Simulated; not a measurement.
One stationary structure of ScIr. Calculation: PBEsol (plane waves to 420 eV, PAW, scalar-relativistic).

```
CELL_PARAMETERS angstrom
      3.18918     0.00000     0.00000
      0.00000     3.18918     0.00000
      0.00000     0.00000     3.18918
ATOMIC_POSITIONS crystal
  Ir 0.00000 0.00000 0.00000
  Sc 0.50000 0.50000 0.50000
```

Task: Find the space group and the Wyckoff positions (tolerance 0.01 Å).

Result: Space group Pm-3m (No. 221); a = 3.1892 Å, b = 3.1892 Å, c = 3.1892 Å, α = 90.00°, β = 90.00°, γ = 90.00°

| atom | site | symmetry | x | y | z |
|---|---|---|---|---|---|
| Ir | 1a | m-3m | 0.0000 | 0.0000 | 0.0000 |
| Sc | 1b | m-3m | 0.5000 | 0.5000 | 0.5000 |

This is the CsCl type.

Task: Give the shortest distances between elements (the closest pairs, up to four, under 3.6 Å).

Result: Ir–Sc 2.76 Å; Ir–Ir 3.19 Å; Sc–Sc 3.19 Å.

```json
{
  "volume_per_atom": "16.22 Å³",
  "band_gap": "no gap (metallic)",
  "Density of states at the Fermi level": "about 0.17 states/eV/atom (0.05 eV Fermi–Dirac broadening, 15×15×15 k-mesh)"
}
```

No spin polarisation in the result.

It was reached from a disturbed copy of a Fm-3m (No. 225) cell (rock salt type), against which it lies -0.73 eV/atom.
